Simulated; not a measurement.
# Notes on MnCo

```
CELL_PARAMETERS angstrom
3.01250 0.00000 0.00000
0.00000 3.01250 0.00000
0.00000 0.00000 3.01250
ATOMIC_POSITIONS crystal
Co 0.50000 0.50000 0.50000
Mn 0.00000 0.00000 0.00000
```

The numbers come from plane-wave PAW DFT: PBE, no spin polarisation, 420 eV, 11×11×11 Γ-centred k points, fermi-dirac occupations (width 0.0142 eV). Nothing was relaxed.

Problem. Give the Bader charges.

Solution. Bader charges in e: Mn +0.25, Co -0.25. In the mean Mn gives up most and Co takes most.

Problem. Describe some of the short contacts.

Solution. Co–Mn at 2.61 Å: least valence density 0.28 e/Å³ and ELF 0.30 there. Co–Co at 3.01 Å: least valence density 0.19 e/Å³ and ELF 0.29 there. Mn–Mn at 3.01 Å: least valence density 0.19 e/Å³ and ELF 0.35 there. These are pseudo-fields; inside the PAW spheres they differ from the all-electron ones.

Problem. Is the cell too large or too small?

Solution. The pressure is -35.6 GPa (compression positive), so with the atoms held at these fractions the cell would first shrink.

Problem. Metal or insulator?

Solution. It is a metal, with about 9.3 states/eV a cell as the mean within 0.25 eV of the Fermi level, mostly Mn d (52 %) and Co d (46 %).

Origin: a known structure type with other elements, at an estimated volume, so it need not be a known compound. Caveats: no spin polarisation, so a magnetic state may lie lower; atoms or cell far from equilibrium.

Cost: 7.9 s on 1 thread of AMD EPYC 9R45 96-Core Processor (Zen 5), on a shared host, peak memory 0.42 GiB (start from a saved density). The time holds forces, stress, Bader, DOS, bands, ELF.
